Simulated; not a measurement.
Given:

GaPd3N:
```
CELL_PARAMETERS angstrom
      4.08506     0.00000     0.00000
      0.00000     4.08506     0.00000
      0.00000     0.00000     4.08506
ATOMIC_POSITIONS crystal
  Ga 0.00000 0.00000 0.00000
  Pd 0.00000 0.50000 0.50000
  Pd 0.50000 0.00000 0.50000
  Pd 0.50000 0.50000 0.00000
  N  0.50000 0.50000 0.50000
```

This is the PBEsol-relaxed structure.

Q: All from PBEsol in a plane-wave PAW code, unless another level is named. Estimate the electronic character.

A: metallic (no gap).

Q: And the density of states at the Fermi level?

A: 0.45 states/eV per atom (mean over ±0.08 eV).

Q: And the formation energy from the elements (no fitted shifts)?

A: 0.066 eV/atom.

Q: What about the gap with spin–orbit coupling?

A: none (metallic).

Space group Pm-3m (anti-perovskite). The start of the workflow was typed in or built on a structure type; neither database checked (COD, Materials Project) lists it. Whether it is the stable phase at ambient conditions was not checked. Symmetry was held in the PBEsol relaxation. At this level the phase is dynamically unstable (imaginary phonons). The run is not spin-polarised. The references are the lowest solids computed at this level, not always the standard phases (solids in place of the gases). Spin–orbit coupling is left out wherever it is not named.

Potentials: the earlier of the program's two PAW sets. The files were generated under PBE; for other functionals the program regenerates the frozen cores, and for LDA and PBEsol the local potential too.
